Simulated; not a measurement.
In PBE in a plane-wave PAW code, SiS₂ in the orthorhombic phase (Ibam; Si on 4a, S on 8j) relaxes to a = 6.392 Å, b = 11.113 Å, c = 5.593 Å. Si has 4 nearest neighbours from 2.15 Å (tetrahedral); S has 2 nearest neighbours from 2.15 Å (bent). Its formation energy from the elements is -66 kJ/mol of atoms, with no fitted shifts.

It is gapped at this level: 3.09 eV (indirect).

The cell was relaxed with PBE under the symmetry of its start. The volume lies over 15 % above that of the usual cell of this phase: another minimum, or an error of the functional. A crystal of weakly bound chains computed without a dispersion correction: the cell and the soft elastic constants depend strongly on that. The references are the lowest solids computed at this level, not always the standard phases.

Potentials: the earlier of the program's two PAW sets.
